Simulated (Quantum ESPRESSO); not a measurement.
# Planted mistakes on one cell of Mg3ClS2F

These are calculations, not measurements. They come from pw.x of Quantum ESPRESSO 7.5, a plane-wave density functional program, with PseudoDojo standard norm-conserving files (v0.5 for PBE, v0.4.1 for LDA and PBEsol). The cells are made up: elements, strain and atom displacements were drawn at random, and nothing was relaxed. There is no spin polarisation, spin-orbit coupling or dispersion term.

The cell has 8 sites of a zincblende or diamond lattice. Sites 1 to 4 hold Mg Mg Mg empty; sites 5 to 8 hold Cl S S F. Cell vectors in Å: (5.427, 0.015, -0.026); (0.015, 5.326, -0.028); (-0.026, -0.028, 5.337). Settings: PBE, cutoff 1143 eV, 4 x 4 x 4 k mesh shifted by half a step, Fermi-Dirac smearing of 0.025 eV.

The intended run has a self-consistency threshold of 1e-07 eV, a smearing term of 0.000 eV, a pressure of 2.49 GPa and 10 iterations. Each further run changes one thing: all lengths scaled by 1.0059; atoms of sites 1 and 6 exchanged; cutoff 763 eV; files of PBEsol; one electron removed; smearing 0.64 eV; threshold 0.2 eV. A coarse mesh keeps the shift, and a charged cell sits in a uniform background.

```
run  change of free energy (eV)  smearing term -TS (eV)  change of P (GPa)  largest change of a force component (eV/Å)  iterations
  A                      -0.241                  -0.958               0.51                                       0.263          10
  B                       4.020                   0.000             -29.81                                       0.034          10
  C                       9.235                  -0.007               7.23                                       3.250          12
  D                      -0.035                   0.000              -0.96                                       0.096          10
  E                      -3.051                  -0.011              -8.53                                       1.176          11
  F                       0.013                   0.000              -0.16                                       0.039           4
  G                      10.543                   0.000              -1.44                                       0.050          10
```

A rerun of the intended cell at 1437 eV and k mesh 6 x 6 x 6 moved values by no more than 0.003 eV in the cell's energy, 0.02 GPa in stress and 0.006 eV/Å in force.

Question: which change belongs to which run?

## Worked reading

Run F has the fewest iterations, as a run stopped early does. Run A has the largest smearing term, as wide smearing gives. Run B has a higher energy and the largest fall in pressure, as too small a basis gives. Run D changes the volume by a factor of 1.0178; minus its pressure change over the logarithm of that factor, 54 GPa, is a rough bulk modulus with clamped atoms. Energies from files of another functional, or of a charged cell, have another zero and say nothing on stability; the pressure of a charged cell rests on the program's zero of potential too.

## Key

| run | change |
| --- | --- |
| A | smearing 0.64 eV |
| B | cutoff 763 eV |
| C | atoms of sites 1 and 6 exchanged |
| D | all lengths scaled by 1.0059 |
| E | one electron removed |
| F | threshold 0.2 eV |
| G | files of PBEsol |